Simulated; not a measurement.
Structure search for DyRhN2

Method: DFT PBE, scalar-relativistic, plane waves, PAW, and for the lanthanide a 4f-in-core norm-conserving potential. Settings: cutoff 630 eV, Γ-centred meshes spaced at most about 0.3 Å⁻¹, and about 0.25 Å⁻¹ or finer for metals (2π included), Gaussian smearing. No spin polarisation.

Formation energies are uncorrected and refer to the elements' standard structures at the same level (N₂ as a molecule).

All energies are static (0 K, no zero-point motion). The comparison covers the computed candidates alone.

Invented guesses were relaxed alike, and ends that match in structure were merged. ΔE counts from the first row. Coordination counts N atoms around Dy and Rh (those within 1.25 times the shortest such distance or 1.15 times the sum of covalent radii, 1.27 where that leaves under three; the shortest distance is added where it exceeds 1.18 times the sum of covalent radii). The ends were matched against large subsets of the Crystallography Open Database and the Materials Project, so a missing match doesn't prove that a structure is unreported.

| # | reached from | type and space group | atoms | Å³/atom | coordination | ΔE (meV/atom) | gap on mesh (eV) | in databases |
| --- | --- | --- | --- | --- | --- | --- | --- | --- |
| 1 | CaCdO2 type (P4/mmm) | P4/mmm (No. 123) | 4 | 12.4 | Dy 6, Rh 6 | 0 | 0.00 | no match |
| 2 | FeNiPt2 type (P4/mmm) | P4/mmm (No. 123) | 4 | 11.5 | Dy 8, Rh 8 | 767 | 0.00 | no match |
| 3 | KAlO2 type (Fd-3m) | Fd-3m (No. 227) | 8 | 19.5 | Dy 12 from 3.5 Å, Rh 4 | 1396 | 0.00 | no match |
| 4 | Li2NiN type (P6/mmm) | P6/mmm (No. 191) | 4 | 18.9 | Dy 6, Rh 12 from 3.6 Å | 1956 | 0.00 | no match |

The lowest: Space group P4/mmm (No. 123), tetragonal, a = 3.297 Å, c = 4.572 Å. Around Dy lie 6 N at 2.29–2.33 Å and 8 Rh at 3.27 Å; Rh has 6 N at 2.29–2.33 Å and 8 Dy at 3.27 Å; around N on its first site lie 2 Dy at 2.29 Å and 4 Rh at 2.33 Å; N on its second site is surrounded by 2 Rh at 2.29 Å and 4 Dy at 2.33 Å. Its energy over the elements is −0.29 eV/atom. A negative formation energy is needed for stability but isn't enough: competing phases decide. An observed structure of this formula, if there is one, may be missing.

```yaml
crystal:
  lattice:
    - [3.29677, 0.00000, 0.00000]
    - [0.00000, 3.29677, 0.00000]
    - [0.00000, 0.00000, 4.57249]
  atoms:
    - { symbol: Dy, position: [0.50000, 0.50000, 0.50000] }
    - { symbol: Rh, position: [0.00000, 0.00000, 0.00000] }
    - { symbol: N, position: [0.50000, 0.50000, 0.00000] }
    - { symbol: N, position: [0.00000, 0.00000, 0.50000] }
```

The second: Space group P4/mmm (No. 123), tetragonal, a = 2.871 Å, c = 5.582 Å. Dy has 8 N at 2.52 Å, 2 Rh at 2.79 Å and 4 Dy at 2.87 Å; Rh is surrounded by 8 N at 2.41 Å, 2 Dy at 2.79 Å and 4 Rh at 2.87 Å; N has 4 Rh at 2.41 Å, 4 Dy at 2.52 Å, 1 N at 2.59 Å and 5 N at 2.87–3.00 Å. Counting N atoms around Dy and Rh, the first has Dy 6, Rh 6 and the second has Dy 8, Rh 8. Cells relaxed within their symmetry can be saddle points.

```
Dy Rh N
1.0
     2.87112    0.00000    0.00000
     0.00000    2.87112    0.00000
     0.00000    0.00000    5.58184
Dy Rh N
1 1 2
Direct
  0.00000 0.00000 0.50000
  0.00000 0.00000 0.00000
  0.50000 0.50000 0.23157
  0.50000 0.50000 0.76843
```

Some types were kept out of the candidates beforehand, so the set may lack a known form.

The lanthanide is trivalent by construction, without f bands, f moments or other valences. The reference runs of the other elements, and any phases without the lanthanide, used 420 eV, which shifts energies against them by under 10 meV/atom. The lanthanide's reference is the lowest of its hcp, dhcp and fcc cells.
